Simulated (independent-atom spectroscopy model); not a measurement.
Model calculation of the specular X-ray reflectivity by Parratt recursion with Névot-Croce roughness and Henke factors; no beam divergence or background; θ is the grazing angle of incidence, not 2θ. Photon energy 17479.3 eV (λ = 0.7093 Å).

Question: A film of CoSi₂ lies on MgO (density 3.58 g/cm³, roughness 0.16 nm). What thickness, density and surface roughness give this curve?

```tsv
θ (°)	log₁₀ R
0.08	-0.01
0.11	-0.02
0.14	-0.30
0.17	-1.12
0.2	-1.76
0.23	-1.79
0.26	-2.12
0.29	-2.62
0.32	-2.67
0.35	-2.68
0.38	-2.96
0.41	-3.37
0.44	-3.35
0.47	-3.30
0.5	-3.53
0.53	-3.94
0.56	-3.94
0.59	-3.82
0.62	-3.98
0.65	-4.41
0.68	-4.49
0.71	-4.30
0.74	-4.38
0.77	-4.79
0.8	-5.05
0.83	-4.77
0.86	-4.75
0.89	-5.11
0.92	-5.61
0.95	-5.26
0.98	-5.13
1.01	-5.39
1.04	-6.10
1.07	-5.82
1.1	-5.51
1.13	-5.67
1.16	-6.39
1.19	-6.49
1.22	-5.93
1.25	-5.95
1.28	-6.51
1.31	-7.52
1.34	-6.38
1.37	-6.25
1.4	-6.62
1.43	-8.75
1.46	-6.89
1.49	-6.57
1.52	-6.77
1.55	-7.67
```

Answer: The curve was made with thickness 15.7 nm, density 4.48 g/cm³ and roughness 0.46 nm. In a fit the fringe spacing fixes the thickness, the fringe contrast, and the critical angle where the film's is the higher one, the density, and the decay at high angle the roughness. Three successive clear minima on this grid, from 1.19° to 1.43°, give λ/(2Δsin θ) ≈ 17 nm without a refraction correction.
